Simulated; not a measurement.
Problem. RuSe$_{2}$ in space group Pa-3 (No. 205; Ru on 4a, Se on 8c) is relaxed with PBE (plane waves, PAW). What lattice parameters of the conventional cell result?

Solution. a = 5.998 Å.

Problem. Give the free coordinates with the occupied sites.

Solution. In one choice of origin and axes:

```tsv
atom	site	symmetry	x	y	z
Ru	4a	.-3.	0.0000	0.0000	0.0000
Se	8c	.3.	0.3791	0.3791	0.3791
```

Problem. Is it a metal or does it have a gap at this level?

Solution. A gap of 0.26 eV, indirect.

The workflow started from a Materials Project entry (that database holds measured and hypothetical structures alike); the Crystallography Open Database files this formula in space group No. 205, but the cells were not matched. Whether it is the stable phase at ambient conditions was not checked. Symmetry was held in the PBE relaxation; whether a distortion lowers the energy is not shown. No spin polarisation was allowed. Spin–orbit coupling is left out wherever it is not named.

Potentials: the earlier of the program's two PAW sets.
